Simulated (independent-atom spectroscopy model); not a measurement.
## MgGaBO₄: neutron scattering length density

Material: MgGaBO₄, density 4.113 g/cm³ (from a DFT-relaxed cell). Computed from tabulated neutron scattering lengths and cross sections; absorption goes as the wavelength, and magnetic scattering is left out.

Wavelength 2.36 Å.

```
Scattering length density                                : 6.04 × 10⁻⁶ Å⁻²
Absorption coefficient                                   : 14.8 cm⁻¹
Incoherent coefficient                                   : 0.0285 cm⁻¹
N × coherent cross section (no crystal structure)        : 0.451 cm⁻¹
1/e length, absorption and incoherent                    : 0.673 mm
X-ray scattering length density at Cu Kα (rₑNΣf₁, Henke) : 32.7 × 10⁻⁶ Å⁻²
```
